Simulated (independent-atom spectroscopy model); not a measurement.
X-ray reflectivity of LiF / InP

Simulated: specular X-ray reflectivity by Parratt recursion with Névot-Croce roughness and Henke factors; no beam divergence or background; θ is the grazing angle of incidence, not 2θ. Photon energy 17479.3 eV; layers from the top.

```
layer  density (g/cm³)  thickness (nm)  roughness of its top (nm)
  LiF              2.6            7.72                       0.48
  InP             4.81       substrate                       0.72
```

```csv
θ (°),log₁₀ R
0.1,-0.01
0.15,-1.51
0.2,-2.39
0.25,-2.27
0.3,-2.60
0.35,-3.25
0.4,-4.45
0.45,-4.08
0.5,-3.86
0.55,-4.02
0.6,-4.47
0.65,-5.18
0.7,-5.21
0.75,-5.02
0.8,-5.11
0.85,-5.44
0.9,-5.89
0.95,-6.09
1,-6.05
1.05,-6.14
1.1,-6.38
1.15,-6.70
1.2,-6.92
1.25,-7.02
1.3,-7.15
1.35,-7.36
1.4,-7.60
1.45,-7.83
1.5,-8.00
1.55,-8.18
1.6,-8.38
1.65,-8.61
1.7,-8.83
```

The reflectivity stays below one half from 0.15° on. Away from its ends the grid shows 4 minima deeper than 0.02 in log₁₀ R, and log₁₀ R is -8.8 at 1.7°.
